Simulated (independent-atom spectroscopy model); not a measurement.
Calculated thin-foil intensities (RBEB ionisation, xraylib yields and rates) for an ideal detector. Only a fixed set of main lines is modelled (Kα, Kβ; from Sc Lℓ, Lη, Lα, Lβ1-4,6,15, Lγ1-3; from Gd Mα and Mβ, which are rough), and Siegbahn partners within 80 eV are merged at their weighted mean. Lines under 0.5 % are left out. Conditions: 120 keV beam, spectrum up to 20 keV.

**Question.** Every element of the compound shows at least one peak. Which elements are present, and in what ratio?

```tsv
energy (keV)	relative intensity
0.811	6.2
0.831	1.5
0.930	100.0
0.949	25.7
1.023	5.0
3.188	1.9
3.437	0.63
3.604	50.9
3.844	22.2
3.915	8.5
4.101	6.4
4.349	2.9
4.600	1.7
8.041	86.6
8.905	11.6
```

In this model the signal per atom, relative to the largest, is 0.982 for the peak at 0.930, 1.00 for the peak at 3.604.

**Answer.** Cu₂Sb. Assignments: 0.811 Cu Lℓ, 0.831 Cu Lη, 0.930 Cu Lα1,2, 0.949 Cu Lβ1, 1.023 Cu Lβ3,4, 3.188 Sb Lℓ, 3.437 Sb Lη, 3.604 Sb Lα1,2, 3.844 Sb Lβ1, 3.915 Sb Lβ3,4, 4.101 Sb Lβ2,15, 4.349 Sb Lγ1, 4.600 Sb Lγ2,3, 8.041 Cu Kα1,2, 8.905 Cu Kβ1,3. Intensity over signal per atom gives Cu 100.0/0.982 ≈ 100, Sb 50.9/1.00 ≈ 51, in the ratio 2 : 1.
